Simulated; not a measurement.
Li started on a Si site and Li started on a Si site, 5.65 Å apart on the ideal sites in β-Si3N4, 42 atoms, charge 0

The calculation used DFT, PBEsol, PAW, plane waves.

Input file:

```yaml
crystal:
  lattice:
    - [7.624715, 0.000000, 0.000000]
    - [-3.812357, 6.603197, 0.000000]
    - [0.000000, 0.000000, 8.731299]
  atoms:
    - { symbol: Si, position: [0.172050, 0.766174, 0.081787] }
    - { symbol: Si, position: [0.177251, 0.768830, 0.421837] }
    - { symbol: Si, position: [0.175121, 0.770342, 0.750585] }
    - { symbol: Si, position: [0.234921, 0.408429, 0.076276] }
    - { symbol: Si, position: [0.233471, 0.407811, 0.748991] }
    - { symbol: Si, position: [0.599894, 0.828715, 0.082754] }
    - { symbol: Si, position: [0.595126, 0.824618, 0.415302] }
    - { symbol: Si, position: [0.596674, 0.823885, 0.746564] }
    - { symbol: Si, position: [0.828335, 0.233203, 0.250818] }
    - { symbol: Si, position: [0.825498, 0.229703, 0.585279] }
    - { symbol: Si, position: [0.825743, 0.234704, 0.914942] }
    - { symbol: Si, position: [0.766751, 0.589202, 0.251842] }
    - { symbol: Si, position: [0.765908, 0.592672, 0.581001] }
    - { symbol: Si, position: [0.407038, 0.173192, 0.250107] }
    - { symbol: Si, position: [0.407642, 0.176790, 0.580578] }
    - { symbol: Si, position: [0.405069, 0.170313, 0.913520] }
    - { symbol: Li, position: [0.232215, 0.406964, 0.414664] }
    - { symbol: Li, position: [0.771034, 0.596594, 0.915860] }
    - { symbol: N, position: [0.336190, 0.665732, 0.086086] }
    - { symbol: N, position: [0.337531, 0.667968, 0.418884] }
    - { symbol: N, position: [0.338913, 0.667617, 0.750596] }
    - { symbol: N, position: [0.666640, 0.334695, 0.247326] }
    - { symbol: N, position: [0.668379, 0.335158, 0.581971] }
    - { symbol: N, position: [0.663728, 0.327777, 0.914229] }
    - { symbol: N, position: [0.326789, 0.028321, 0.076483] }
    - { symbol: N, position: [0.333367, 0.027197, 0.419200] }
    - { symbol: N, position: [0.329229, 0.032621, 0.750163] }
    - { symbol: N, position: [0.971196, 0.305817, 0.076921] }
    - { symbol: N, position: [0.973595, 0.303025, 0.422588] }
    - { symbol: N, position: [0.971769, 0.304548, 0.749842] }
    - { symbol: N, position: [0.699964, 0.673974, 0.083837] }
    - { symbol: N, position: [0.697382, 0.670332, 0.416456] }
    - { symbol: N, position: [0.700401, 0.667252, 0.750066] }
    - { symbol: N, position: [0.669713, 0.966505, 0.251023] }
    - { symbol: N, position: [0.672421, 0.969647, 0.582827] }
    - { symbol: N, position: [0.670899, 0.971160, 0.917954] }
    - { symbol: N, position: [0.025184, 0.697742, 0.253119] }
    - { symbol: N, position: [0.029061, 0.699631, 0.579825] }
    - { symbol: N, position: [0.031395, 0.696312, 0.915523] }
    - { symbol: N, position: [0.303854, 0.325791, 0.249180] }
    - { symbol: N, position: [0.300844, 0.332324, 0.582328] }
    - { symbol: N, position: [0.297432, 0.326795, 0.915611] }
  symmetry: { detect: false }
kpoints:
  mp_grid: { grid: [1, 1, 1], shift: [0.25, 0.25, 0.25] }
hamiltonian:
  xc: pbesol
scf:
  occupations: { method: fermi_dirac, width: 0.01 }
relax:
  f_tol: 0.03
  max_steps: 80
  escape_saddle: false
  adjacent_minimum: "off"
output:
  forces: true
  eigenvalues: true
  populations: true
```

Launch command:

```sh
dft run in.yaml --threads 4 --pin off --max-ram 58900MiB --runs-dir r --events-out ev --progress --plain --backend cuda --devices 0, --max-vram 37GiB
```

Output (machine lines and repeated set-up lines are left out; […] marks rows cut from tables):

```
Pseudopotentials: kind: paw
Functional definition: PBEsol
  exchange = pbesol_x
  correlation = pbesol_c
Crystal: 42 atoms, lattice volume = 439.599 Å³
Basis set: ecut = 420 eV, 8663 PW (Γ), exchange–correlation on 108×108×120 points (8 copies of the dense FFT grid, shifted against one another)
Bands: 137, of which v1, the nominal top of the filled ones, is band 95 counted from 1 (94 counted from 0)
Symmetry: 1 space group operations
k-points: 1
Non-local potential: Si, projectors of the file, l = 0: 2, l = 1: 2, l = 2: 2
Non-local potential: Li, projectors of the file, l = 0: 3, l = 1: 2, l = 2: 1
Non-local potential: N, projectors of the file, l = 0: 2, l = 1: 2, l = 2: 1
PAW form: soft (Blöchl's): semilocal exchange-correlation on the pseudo side does not see the compensation charge
PAW frozen core: Si, regenerated for the run's functional, and the local potential with it (the file was generated under x = pbe(κ = 0.804, μ = 0.2195149727645171), c = pbe(β = 0.06672455060314922))
PAW frozen core: N, regenerated for the run's functional, and the local potential with it (the file was generated under x = pbe(κ = 0.804, μ = 0.2195149727645171), c = pbe(β = 0.06672455060314922))
PAW one-centre angular grid: Si, 110 points (default); XC on 64 Gauss nodes
PAW one-centre angular grid: Li, 110 points (default); XC on 64 Gauss nodes
PAW one-centre angular grid: N, 110 points (default); XC on 64 Gauss nodes
Initial density: superposition of atomic densities (neutral atoms: chi_scale 0, normalization atom), corrected by the library's trained network
Initial wavefunctions: pseudopotential atomic-orbital guess
Functional: x = pbesol(κ = 0.804, μ = 0.12345679012345678), c = pbesol(β = 0.046)
SCF iter   1: F=—  HF=-19467.276665 eV  |F-HF|=—  |Δ(HF+E_count)|=         —  Δρ=1.63e-2  dr2=1.18e0  ethr=1.77e-3  ⟨swp⟩=6.0  Hψ=633  notcnv=0  defer=19
preconditioner: auto → LDOS  [metal: Δε(μ)=0.014 eV  Ē_g=13.615 eV  σ=0.010 eV  W_gap=0.33  n_scr=96 (ndim 8)  ℏωp=24.2 eV  f_vac=0.037  D(μ)=89.26/eV (n_scr^D=1654)  β→1.0]
SCF iter   2: F=—  HF=-19467.095426 eV  |F-HF|=—  |Δ(HF+E_count)|=   1.81e-1  Δρ=1.29e-2  dr2=8.70e-1  ethr=6.19e-4  ⟨swp⟩=3.0  Hψ=235  notcnv=0  defer=34
SCF iter   3: F=—  HF=-19467.088253 eV  |F-HF|=—  |Δ(HF+E_count)|=   7.17e-3  Δρ=1.03e-2  dr2=5.42e-1  ethr=4.58e-4  ⟨swp⟩=1.0  Hψ=103  notcnv=0  defer=34
SCF iter   4: F=—  HF=-19467.102673 eV  |F-HF|=—  |Δ(HF+E_count)|=   1.44e-2  Δρ=1.30e-2  dr2=7.10e-1  ethr=2.85e-4  ⟨swp⟩=2.0  Hψ=105  notcnv=0  defer=34
SCF iter   5: F=—  HF=-19467.057545 eV  |F-HF|=—  |Δ(HF+E_count)|=   4.51e-2  Δρ=6.27e-3  dr2=2.11e-1  ethr=2.85e-4  ⟨swp⟩=1.0  Hψ=103  notcnv=0  defer=34
SCF iter   6: F=—  HF=-19467.050404 eV  |F-HF|=—  |Δ(HF+E_count)|=   7.14e-3  Δρ=4.18e-3  dr2=9.61e-2  ethr=1.11e-4  ⟨swp⟩=2.0  Hψ=105  notcnv=0  defer=34
[…]
SCF 1 converged in 15 iterations: F = -19467.042759 eV  dr2 = 1.29e-5
  greatest PAW one-centre occupation: 1.001 electrons in one spin orbital (limit 2), on the Li atom at site 16 (counted from 0), in its partial waves of l = 0
relax step   1: F+E_penalty+E_count = -19467.04275930 eV  Δ(F+E_penalty+E_count) = +0.000e0 eV  max|allowed force component| = 2.878e0 eV/Å  Δτ_max = 0.0000 Å  (15 SCF iters, dr2 threshold 2.25e-5 eV, accepted)
Initial density: handed on by an earlier stage of this run
Initial wavefunctions: those handed on with the density
[…]
preconditioner: auto → LDOS  [insulator: Δε(μ)=0.026 eV  Ē_g=13.757 eV  σ=0.010 eV  W_gap=0.57  n_scr=96 (ndim 8)  ℏωp=24.2 eV  f_vac=0.036  D(μ)=67.40/eV (n_scr^D=1106)  ε∞_Penn≈4.1  β→1.0]
[…]
relax step   2: F+E_penalty+E_count = -19468.21827752 eV  Δ(F+E_penalty+E_count) = -1.176e0 eV  max|allowed force component| = 1.800e0 eV/Å  Δτ_max = 0.0733 Å  (10 SCF iters, dr2 threshold 1.00e-4 eV, accepted)
preconditioner: auto → LDOS  [insulator: Δε(μ)=0.060 eV  Ē_g=13.837 eV  σ=0.010 eV  W_gap=0.90  n_scr=96 (ndim 8)  ℏωp=24.2 eV  f_vac=0.034  D(μ)=18.30/eV (n_scr^D=156)  ε∞_Penn≈4.0  β→1.0]
relax step   3: F+E_penalty+E_count = -19469.09121990 eV  Δ(F+E_penalty+E_count) = -8.729e-1 eV  max|allowed force component| = 4.844e-1 eV/Å  Δτ_max = 0.1613 Å  (10 SCF iters, dr2 threshold 1.00e-4 eV, accepted)
preconditioner: auto → LDOS  [insulator: Δε(μ)=0.089 eV  Ē_g=13.815 eV  σ=0.010 eV  W_gap=0.98  n_scr=96 (ndim 8)  ℏωp=24.2 eV  f_vac=0.035  D(μ)=4.47/eV (n_scr^D=20)  ε∞_Penn≈4.1  β→1.0]
relax step   4: F+E_penalty+E_count = -19469.16987257 eV  Δ(F+E_penalty+E_count) = -7.865e-2 eV  max|allowed force component| = 4.077e-1 eV/Å  Δτ_max = 0.0634 Å  (9 SCF iters, dr2 threshold 1.70e-5 eV, accepted)
preconditioner: auto → LDOS  [insulator: Δε(μ)=0.088 eV  Ē_g=13.800 eV  σ=0.010 eV  W_gap=0.98  n_scr=96 (ndim 8)  ℏωp=24.2 eV  f_vac=0.035  D(μ)=4.95/eV (n_scr^D=20)  ε∞_Penn≈4.1  β→1.0]
relax step   5: F+E_penalty+E_count = -19469.37781005 eV  Δ(F+E_penalty+E_count) = -2.079e-1 eV  max|allowed force component| = 4.882e-1 eV/Å  Δτ_max = 0.1951 Å  (9 SCF iters, dr2 threshold 1.20e-5 eV, accepted)
preconditioner: auto → LDOS  [insulator: Δε(μ)=0.072 eV  Ē_g=13.788 eV  σ=0.010 eV  W_gap=0.95  n_scr=96 (ndim 8)  ℏωp=24.2 eV  f_vac=0.034  D(μ)=10.34/eV (n_scr^D=70)  ε∞_Penn≈4.1  β→1.0]
relax step   6: F+E_penalty+E_count = -19469.78446755 eV  Δ(F+E_penalty+E_count) = -4.067e-1 eV  max|allowed force component| = 1.286e0 eV/Å  Δτ_max = 0.1949 Å  (9 SCF iters, dr2 threshold 1.00e-4 eV, accepted)
preconditioner: auto → LDOS  [insulator: Δε(μ)=0.069 eV  Ē_g=13.839 eV  σ=0.010 eV  W_gap=0.94  n_scr=96 (ndim 8)  ℏωp=24.2 eV  f_vac=0.032  D(μ)=12.56/eV (n_scr^D=84)  ε∞_Penn≈4.0  β→1.0]
relax step   7: F+E_penalty+E_count = -19470.42601005 eV  Δ(F+E_penalty+E_count) = -6.415e-1 eV  max|allowed force component| = 7.721e-1 eV/Å  Δτ_max = 0.1995 Å  (11 SCF iters, dr2 threshold 1.00e-4 eV, accepted)
preconditioner: auto → Resta (q_TF=auto, 2.372 Å⁻¹)  ε∞=4.0  [insulator: Δε(μ)=0.276 eV  Ē_g=13.921 eV  σ=0.010 eV  W_gap=1.00  n_scr=96 (ndim 8)  ℏωp=24.2 eV  f_vac=0.030  D(μ)=0.00/eV (n_scr^D=0)  ε∞_Penn≈4.0]
preconditioner: auto → LDOS  [insulator: Δε(μ)=0.084 eV  Ē_g=13.892 eV  σ=0.010 eV  W_gap=0.97  n_scr=96 (ndim 8)  ℏωp=24.2 eV  f_vac=0.030  D(μ)=5.94/eV (n_scr^D=22)  ε∞_Penn≈4.0  β→1.0]
relax step   8: F+E_penalty+E_count = -19470.97851558 eV  Δ(F+E_penalty+E_count) = -5.525e-1 eV  max|allowed force component| = 1.849e0 eV/Å  Δτ_max = 0.1953 Å  (11 SCF iters, dr2 threshold 1.00e-4 eV, accepted)
preconditioner: auto → Resta (q_TF=auto, 2.372 Å⁻¹)  ε∞=4.0  [insulator: Δε(μ)=0.408 eV  Ē_g=13.980 eV  σ=0.010 eV  W_gap=1.00  n_scr=96 (ndim 8)  ℏωp=24.2 eV  f_vac=0.029  D(μ)=0.00/eV (n_scr^D=0)  ε∞_Penn≈4.0]
preconditioner: auto → LDOS  [insulator: Δε(μ)=0.100 eV  Ē_g=13.989 eV  σ=0.010 eV  W_gap=0.99  n_scr=96 (ndim 8)  ℏωp=24.2 eV  f_vac=0.029  D(μ)=2.61/eV (n_scr^D=8)  ε∞_Penn≈4.0  β→1.0]
relax step   9: F+E_penalty+E_count = -19470.77427074 eV  Δ(F+E_penalty+E_count) = +2.042e-1 eV  max|allowed force component| = 4.345e0 eV/Å  Δτ_max = 0.1955 Å  (11 SCF iters, dr2 threshold 1.00e-4 eV, rejected (line search))
preconditioner: auto → Resta (q_TF=auto, 2.372 Å⁻¹)  ε∞=4.0  [insulator: Δε(μ)=0.123 eV  Ē_g=13.920 eV  σ=0.010 eV  W_gap=1.00  n_scr=96 (ndim 8)  ℏωp=24.2 eV  f_vac=0.030  D(μ)=0.86/eV (n_scr^D=0)  ε∞_Penn≈4.0]
relax step  10: F+E_penalty+E_count = -19471.26223251 eV  Δ(F+E_penalty+E_count) = -2.837e-1 eV  max|allowed force component| = 4.798e-1 eV/Å  Δτ_max = 0.0977 Å  (15 SCF iters, accepted)
preconditioner: auto → Resta (q_TF=auto, 2.372 Å⁻¹)  ε∞=4.0  [insulator: Δε(μ)=0.241 eV  Ē_g=13.940 eV  σ=0.010 eV  W_gap=1.00  n_scr=96 (ndim 8)  ℏωp=24.2 eV  f_vac=0.030  D(μ)=0.00/eV (n_scr^D=0)  ε∞_Penn≈4.0]
relax step  11: F+E_penalty+E_count = -19471.35716110 eV  Δ(F+E_penalty+E_count) = -9.493e-2 eV  max|allowed force component| = 2.978e-1 eV/Å  Δτ_max = 0.0617 Å  (11 SCF iters, dr2 threshold 1.55e-5 eV, accepted)
preconditioner: auto → Resta (q_TF=auto, 2.372 Å⁻¹)  ε∞=4.0  [insulator: Δε(μ)=0.168 eV  Ē_g=13.924 eV  σ=0.010 eV  W_gap=1.00  n_scr=96 (ndim 8)  ℏωp=24.2 eV  f_vac=0.031  D(μ)=0.09/eV (n_scr^D=0)  ε∞_Penn≈4.0]
relax step  12: F+E_penalty+E_count = -19471.38045655 eV  Δ(F+E_penalty+E_count) = -2.330e-2 eV  max|allowed force component| = 1.053e-1 eV/Å  Δτ_max = 0.0280 Å  (10 SCF iters, dr2 threshold 5.97e-6 eV, accepted)
preconditioner: auto → Resta (q_TF=auto, 2.372 Å⁻¹)  ε∞=4.0  [insulator: Δε(μ)=0.189 eV  Ē_g=13.932 eV  σ=0.010 eV  W_gap=1.00  n_scr=96 (ndim 8)  ℏωp=24.2 eV  f_vac=0.030  D(μ)=0.03/eV (n_scr^D=0)  ε∞_Penn≈4.0]
[…]
SCF 13 converged in 10 iterations: F = -19471.385193 eV  dr2 = 4.82e-7
  greatest PAW one-centre occupation: 1.000 electrons in one spin orbital (limit 2), on the Li atom at site 17 (counted from 0), in its partial waves of l = 0
relax step  13: F+E_penalty+E_count = -19471.38519329 eV  Δ(F+E_penalty+E_count) = -4.737e-3 eV  max|allowed force component| = 3.757e-2 eV/Å  Δτ_max = 0.0100 Å  (10 SCF iters, dr2 threshold 1.39e-6 eV, accepted)
[…]
preconditioner: auto → Resta (q_TF=auto, 2.372 Å⁻¹)  ε∞=4.0  [insulator: Δε(μ)=0.177 eV  Ē_g=13.930 eV  σ=0.010 eV  W_gap=1.00  n_scr=96 (ndim 8)  ℏωp=24.2 eV  f_vac=0.030  D(μ)=0.06/eV (n_scr^D=0)  ε∞_Penn≈4.0]
[…]
SCF iter   4: F=—  HF=-19471.385616 eV  |F-HF|=—  |Δ(HF+E_count)|=   1.19e-3  Δρ=2.80e-4  dr2=4.28e-4  ethr=5.86e-6  ⟨swp⟩=1.0  Hψ=104  notcnv=0  defer=33
SCF iter   5: F=—  HF=-19471.386460 eV  |F-HF|=—  |Δ(HF+E_count)|=   8.45e-4  Δρ=3.44e-4  dr2=8.62e-4  ethr=2.25e-7  ⟨swp⟩=2.0  Hψ=140  notcnv=0  defer=33
SCF iter   6: F=—  HF=-19471.386008 eV  |F-HF|=—  |Δ(HF+E_count)|=   4.53e-4  Δρ=6.60e-5  dr2=3.06e-5  ethr=2.25e-7  ⟨swp⟩=1.0  Hψ=104  notcnv=0  defer=33
SCF iter   7: F=—  HF=-19471.386133 eV  |F-HF|=—  |Δ(HF+E_count)|=   1.26e-4  Δρ=2.37e-5  dr2=2.29e-6  ethr=1.61e-8  ⟨swp⟩=1.0  Hψ=104  notcnv=0  defer=33
SCF iter   8: F=—  HF=-19471.386133 eV  |F-HF|=—  |Δ(HF+E_count)|=   3.86e-8  Δρ=8.81e-6  dr2=3.88e-7  ethr=1.21e-9  ⟨swp⟩=2.0  Hψ=160  notcnv=0  defer=33
SCF iter   9: F=-19471.386133 eV  HF=-19471.386133 eV  |F-HF|=1.26e-8  |Δ(HF+E_count)|=   2.76e-9  Δρ=3.09e-6  dr2=3.93e-8  ethr=5.26e-11  ⟨swp⟩=11.0  Hψ=653  notcnv=0
SCF 14 converged in 9 iterations: F = -19471.386133 eV  dr2 = 3.93e-8
  greatest PAW one-centre occupation: 1.000 electrons in one spin orbital (limit 2), on the Li atom at site 16 (counted from 0), in its partial waves of l = 0
relax step  14: F+E_penalty+E_count = -19471.38613337 eV  Δ(F+E_penalty+E_count) = -9.401e-4 eV  max|allowed force component| = 2.826e-2 eV/Å  Δτ_max = 0.0078 Å  (9 SCF iters, accepted)
SCF converged after 9 iterations
Free energy (F): -19471.386133 eV
Harris-Foulkes:  -19471.386133 eV  (|F-HF|=1.26e-8)
Internal energy: -19471.386069 eV  (E = F + TS)
E sigma→0 (E₀):  -19471.386101 eV
Entropy (-TS):   -0.000064 eV (-0.002 meV/atom)
Fermi energy:    7.325365 eV
--- Per-component energies (eV) ---
  E_band       = -96.013203
  E_kinetic    = 3983.198318
  E_local      = -6964.893923  (includes V_loc(G=0)·N_el)
  E_nonlocal   = 1427.937220
  E_hartree    = 2323.329836
  E_xc         = -2361.544094
  E_vxc        = -2649.985647  (∫ρ·V_xc dr)
  E_paw        = -10975.839987  (= ΣΔE_a)
  E_vpaw       = -538.927998  (= ΣTr[D̂ρ^β])
  E_aug_tail   = 0.002406  (compensation charges beyond the density's cutoff)
  E_ewald      = -6904.755187
  E_core_change = 1.179342  (= ΣΔE_core)
  E_smearing   = -0.000064  (= −TS)
  E_closure    = 0.000000  (closes the sum)
  Σ components = -19471.386133   (vs F -19471.386133, Δ=0.00e0)
--- Forces (eV/Å), atoms counted from 1 ---
  atom   1  Si     0.00700398    -0.00337305     0.00593691
  atom   2  Si     0.00030245    -0.01790399    -0.00996353
  atom   3  Si    -0.00915728    -0.00181008     0.00406717
  atom   4  Si     0.01531464     0.01960357     0.01882310
  atom   5  Si    -0.00866480     0.00987766     0.00163989
  atom   6  Si     0.00329282    -0.01895264     0.00819165
  atom   7  Si    -0.00933026    -0.00892499    -0.00417372
  atom   8  Si    -0.00471912     0.00125249     0.01370585
  atom   9  Si    -0.00619745     0.00028303    -0.00616189
  atom  10  Si     0.01069908    -0.00488679    -0.00722473
  atom  11  Si    -0.00510546     0.02134253     0.00753091
  atom  12  Si    -0.02079087    -0.01740109    -0.00791234
  atom  13  Si     0.01179681    -0.00561813     0.00057461
  atom  14  Si    -0.00420880     0.02093932    -0.00349878
  atom  15  Si     0.00056385    -0.00592765    -0.01644173
  atom  16  Si     0.00845219     0.01305451     0.00362889
  atom  17  Li     0.00193587    -0.00156873    -0.00811170
  atom  18  Li    -0.00048220    -0.00317712     0.00728041
  atom  19  N     -0.01221716    -0.00474599    -0.00383218
  atom  20  N      0.00420650     0.00806489     0.00941569
  atom  21  N      0.00775355    -0.00472708    -0.00003905
  atom  22  N      0.01363929     0.00298053     0.00350098
  atom  23  N     -0.00569414     0.00880700     0.00100986
  atom  24  N     -0.00181051    -0.01015596    -0.00909978
  atom  25  N      0.00115568    -0.00164107    -0.00426743
  atom  26  N     -0.00163353     0.00543124     0.00538458
  atom  27  N     -0.00734568     0.00266899     0.00314365
  atom  28  N      0.00513911    -0.00273125    -0.00420864
  atom  29  N     -0.00848797    -0.00273567     0.01039543
  atom  30  N      0.00304862    -0.00205210    -0.00833691
  atom  31  N     -0.00036537     0.00596743    -0.01660182
  atom  32  N     -0.00117670     0.01005176     0.01042659
  atom  33  N     -0.02449245    -0.02819631    -0.01250119
  atom  34  N     -0.00240933     0.00579189     0.00627324
  atom  35  N      0.00837616     0.00269454    -0.00352527
  atom  36  N      0.00128577    -0.00646521    -0.00605253
  atom  37  N     -0.00331580     0.00332883     0.00338831
  atom  38  N     -0.00269433     0.00008447     0.00783844
  atom  39  N      0.00907843     0.00216327    -0.01157466
  atom  40  N     -0.00088117    -0.00937719     0.01586276
  atom  41  N      0.02134192     0.02825917     0.01379914
  atom  42  N      0.00678367    -0.01029221    -0.01824213
  max |Σ_I F_I| component: 4.81e-5 eV/Å
--- Band table (eV) ---
  k-point 0: bands = ["-35.1452", "-35.1447", "-12.1978", "-12.0216", "-9.7873", "-9.6322", "-9.2533", "-9.1254", "-8.8405", "-8.6473", "-8.3568", "-8.2455", "-8.0820", "-7.8360", "-7.6432", "-7.4559", "-7.3735", "-7.2714", "-7.1817", "-7.0729", "-6.6232", "-6.3428", "-6.1411", "-6.1384", "-5.6895", "-5.5214", "-2.1655", "-2.0057", "-1.4533", "-1.3661", "-1.1892", "-0.9327", "-0.8580", "-0.6737",  …
--- Relaxed structure (14 steps of the walk, 13 accepted, 0 SCFs on fresh bases) ---
  F+E_penalty+E_count = -19471.38613337 eV   max|allowed force component| = 2.826e-2 eV/Å
  atoms:
    - { symbol: Si, position: [0.1578152164634794, 0.7828924021210725, 0.07497425425553765] }
    - { symbol: Si, position: [0.1797266075568303, 0.8022481723968397, 0.4157900984365446] }
    - { symbol: Si, position: [0.1579343841235205, 0.7826702992815248, 0.756709566656151] }
    - { symbol: Si, position: [0.22710600717958762, 0.4124145903558341, 0.07399741213059016] }
    - { symbol: Si, position: [0.22718070059213025, 0.41290724870985696, 0.758602522349397] }
    - { symbol: Si, position: [0.5647134855711358, 0.8048485536137769, 0.08958936585274421] }
    - { symbol: Si, position: [0.5915024262136712, 0.8214888688892857, 0.4166139351687674] }
    - { symbol: Si, position: [0.5649240472328347, 0.8048296093668625, 0.7442201552785941] }
    - { symbol: Si, position: [0.8438953306455915, 0.2171156406606296, 0.2571806495682316] }
    - { symbol: Si, position: [0.8437431260048467, 0.21733907267114283, 0.5754513423275931] }
    - { symbol: Si, position: [0.8219690082325426, 0.1977678962351702, 0.9163819521658872] }
    - { symbol: Si, position: [0.7746067037724762, 0.5875760368855372, 0.2580718190197] }
    - { symbol: Si, position: [0.7744667977334827, 0.5870353125643084, 0.5735055107779318] }
    - { symbol: Si, position: [0.4369854252015911, 0.19515045172988116, 0.24251683066344953] }
    - { symbol: Si, position: [0.43677203047992574, 0.1951682142918951, 0.5879175850828331] }
    - { symbol: Si, position: [0.41020349968754133, 0.1784725631702537, 0.9155132402442951] }
    - { symbol: Li, position: [0.26735852515383934, 0.4284624347703826, 0.4143684999630205] }
    - { symbol: Li, position: [0.7343597630393429, 0.5717015596147906, 0.9177633989969145] }
    - { symbol: N, position: [0.3058573750508933, 0.6667425522367438, 0.08030886817688467] }
    - { symbol: N, position: [0.33465332912718926, 0.7018035140126373, 0.4158891509300011] }
    - { symbol: N, position: [0.306292753098921, 0.667115969779609, 0.7534636233300522] }
    - { symbol: N, position: [0.6958407890000542, 0.33325162490170085, 0.2517973936038493] }
    - { symbol: N, position: [0.6953636418374239, 0.3328340322308746, 0.5786587584566268] }
    - { symbol: N, position: [0.6670701275216484, 0.298289737759549, 0.9162527065991464] }
    - { symbol: N, position: [0.3334817263421066, 0.04041985025276189, 0.08697131583397327] }
    - { symbol: N, position: [0.32608525477264305, 0.07529053301517528, 0.4151883999733756] }
    - { symbol: N, position: [0.33246305128024883, 0.041089805757690154, 0.74390465592207] }
    - { symbol: N, position: [0.9720986467531095, 0.2696965087167398, 0.08375998728434376] }
    - { symbol: N, position: [0.982148869253032, 0.26671709580910485, 0.4164249967215147] }
    - { symbol: N, position: [0.9719138473148998, 0.270286488934284, 0.7490408239231555] }
    - { symbol: N, position: [0.5913989728002076, 0.5858015616519253, 0.1324664052622464] }
    - { symbol: N, position: [0.6972447987069514, 0.663674563001444, 0.4158636432788493] }
    - { symbol: N, position: [0.5911672930221088, 0.5855903741800824, 0.6988149511450039] }
    - { symbol: N, position: [0.6682925833347919, 0.9595429045289839, 0.24514953347131604] }
    - { symbol: N, position: [0.6692668463108635, 0.958867784065023, 0.5882267652656662] }
    - { symbol: N, position: [0.675613218886641, 0.9247374937148884, 0.916938339221851] }
    - { symbol: N, position: [0.029603667607004946, 0.7303330299812518, 0.24839263622676833] }
    - { symbol: N, position: [0.02974037187001799, 0.7297456399050051, 0.5831163413420788] }
    - { symbol: N, position: [0.019555970755219976, 0.7333570023992679, 0.9157437343249543] }
    - { symbol: N, position: [0.4103287721944501, 0.4142228234472331, 0.19961624511645387] }
    - { symbol: N, position: [0.41053108619076195, 0.4143849496453728, 0.6333293478556304] }
    - { symbol: N, position: [0.30434092208443975, 0.336197232743606, 0.9162582377960055] }
--- Löwdin populations: 42 sites ---
  site symbol       q [e]
     0     Si      2.6005
     1     Si      2.5922
[…]
    40      N      5.5452
    41      N      5.9546
  spilling = 0.014173 (of n_electrons = 190.000000)
```

Total energies depend on the potentials used, so only differences within one code and one set of settings carry meaning.

One k point and one spin start were run, so the state needn't be the lowest, and an added charge can sit in a band of the host. Here the gap at the Fermi level is small or a level is partly filled: electrons or holes probably sit in a band, so the moment and any printed charge correction needn't be those of a localised defect.

Time: 16 s of wall time on one NVIDIA H100 with 4 processor threads, on a host shared with other runs; peak host memory 1.2 GiB.
